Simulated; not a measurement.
The cell whose phonons are given is a generated cell of TiAl: the first start was made by placing the elements on the sites of a structure type, and the end was not matched to a known phase here, so it may be hypothetical. Known forms of TiAl include space group No. 123.

Phonons of a relaxed structure of TiAl by density-functional perturbation theory (low response-accuracy setting, no LO–TO term) at Γ and zone-boundary points with q components 0 or ½ of the primitive reciprocal vectors. Calculation: PBEsol (plane waves to 420 eV, PAW, scalar-relativistic). Γ-centred k-mesh 16×16×16, Fermi–Dirac smearing 0.05 eV. The values are rounded to 5 cm⁻¹; in metals and narrow-gap cells they move by 10 % and more with mesh and smearing.

```yaml
crystal:
  lattice:
    - [1.42542, 0.82296, 4.63606]
    - [-1.42542, 0.82296, 4.63606]
    - [0.00000, -1.64593, 4.63606]
  atoms:
    - { symbol: Al, position: [0.00000, 0.00000, 0.00000] }
    - { symbol: Ti, position: [0.50000, 0.50000, 0.50000] }
```

Space group R-3m (No. 166), AFLOW prototype AB_hR2_166_a_b (L1_1, as in CuPt).

Question: Are there soft modes? Where, and how strong?

Answer: No instability shows at these points (nothing beyond 15i cm⁻¹, the threshold used here). Other wavevectors were not sampled, so this does not prove stability.

Question: Give the phonon wavenumbers.

Answer: 
```tsv
q	wavenumbers (cm⁻¹; i marks imaginary)
Γ	0 (×3), 175 (×2), 325
L (½, 0, 0)	170, 180, 195, 215, 265, 290
F (½, ½, 0)	110, 130, 195, 230, 300, 320
T (½, ½, ½)	65 (×2), 140 (×2), 230, 270
```

No spin polarisation in the result.
